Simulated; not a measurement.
A starting guess for TiNi:

```yaml
crystal:
  lattice:
    - [1.54570, -4.74740, 0.00000]
    - [1.54570, 4.74740, 0.00000]
    - [0.00000, 0.00000, 3.89580]
  atoms:
    - { symbol: Ti, position: [0.86101, 0.13899, 0.75000] }
    - { symbol: Ti, position: [0.13899, 0.86101, 0.25000] }
    - { symbol: Ni, position: [0.58425, 0.41575, 0.75000], spin: 2.0 }
    - { symbol: Ni, position: [0.41575, 0.58425, 0.25000], spin: 2.0 }
```

Problem. What pressure and largest force component does DFT-r²SCAN with PAW potentials find here?

Solution. -7.0 GPa and 0.18 eV/Å.

Problem. Cell and atoms are relaxed under the start's symmetry. What changes?

Solution. The volume shrinks by 5.4 % and the energy changes by -30 meV/atom; space group Cmcm. Structure at the end of this first relaxation, on an 11 × 11 × 9 k-mesh:
```yaml
crystal:
  lattice:
    - [1.45222, -4.68576, 0.00000]
    - [1.45222, 4.68576, 0.00000]
    - [0.00000, 0.00000, 3.97482]
  atoms:
    - { symbol: Ti, position: [0.85783, 0.14217, 0.75000] }
    - { symbol: Ti, position: [0.14217, 0.85783, 0.25000] }
    - { symbol: Ni, position: [0.58533, 0.41467, 0.75000] }
    - { symbol: Ni, position: [0.41467, 0.58533, 0.25000] }
```

The start of the workflow was typed in or built on a structure type; neither database checked (COD, Materials Project) lists it. COD files the formula under space group No. 11, 147, so this cell is another polymorph or a model. Whether it is the stable phase at ambient conditions was not checked. Symmetry was held in the r²SCAN relaxation; its stability against distortions is not shown here. The workflow began spin-polarised and lost its moments.

Potentials: the earlier of the program's two PAW sets. The files were generated under PBE; for other functionals the program regenerates the frozen cores, and for LDA and PBEsol the local potential too.
